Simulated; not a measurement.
## SrMg: distorted cells

The calculation used DFT PBE, scalar-relativistic, plane waves, PAW.

Plane waves to 420 eV, a k mesh through Γ of 12×12×8 on the computed 2-atom cell and Gaussian smearing (0.10 eV); no spin polarisation.

Reference cell:

```yaml
crystal:
  lattice:
    - [4.05167, 0.00000, 0.00000]
    - [-2.02584, 3.50885, 0.00000]
    - [0.00000, 0.00000, 5.58938]
  atoms:
    - { symbol: Sr, position: [0.00000, 0.00000, 0.00000] }
    - { symbol: Mg, position: [0.66667, 0.33333, 0.50000] }
```

Each variant moves atoms of this cell by the vectors given, if any (Å), and then applies a symmetric strain (tensor components, Cartesian axes). The reference cell isn't relaxed at this level. Energies are per atom at zero smearing, counted from the lowest variant. Pressure is positive in compression.

1. strain (xx yy zz yz xz xy, %) -1.48 -1.48 -7.48 0.00 0.00 0.00; moves: Sr1 (0.000, 0.000, -0.150); Mg2 (0.000, 0.000, 0.150)
2. strain (xx yy zz yz xz xy, %) -3.72 -3.72 -0.72 0.00 0.00 0.00
3. strain (xx yy zz yz xz xy, %) 2.75 2.75 4.25 0.00 0.00 0.00

**Question.** Order the variants by energy, lowest first.

**Answer.** 2 (0.0 meV/atom), 3 (5.5 meV/atom), 1 (85.5 meV/atom).

**Question.** Order them by pressure, highest first.

**Answer.** 1 (3.02 GPa), 2 (1.48 GPa), 3 (-1.36 GPa).

Run times: 3 timed runs behind this (PBE single point; inputs of 2 atoms) took 4.7 to 8.4 s of wall time each, on one thread (processor not recorded). The program was a development build.
